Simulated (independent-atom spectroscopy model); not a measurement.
Angle-resolved photoemission from 0.71 nm Ir on Si

Calculated: angle-resolved photoelectron peak ratio of a uniform film on a substrate, with effective attenuation lengths from TPP-2M inelastic mean free paths (nominal band gaps) corrected for elastic scattering by the single-scattering albedo, Dirac-Hartree-Slater cross sections, magic-angle geometry in the dipole approximation. Angles are from the surface normal. Film Ir (19.98 g/cm³) on Si (2.33 g/cm³), photon energy 9251.7 eV, peaks Ir 3p3/2 (film) and Si 1s (substrate).

Attenuation lengths: 4.77 nm for the film peak in the film, 5.23 nm for the substrate peak in the film and 12.1 nm in the substrate.

The ratio is R = R∞·[1 − exp(−d/(L_f cos θ))]/exp(−d/(L_s cos θ)), with L_f and L_s the first two lengths and R∞ = 2.725 the ratio of the bulk signals, which holds the third.

```
emission angle (°)  film/substrate ratio
                 0                 0.432
                10                 0.439
                20                 0.461
                30                 0.503
                40                 0.574
                45                 0.627
                50                 0.696
                55                 0.789
```
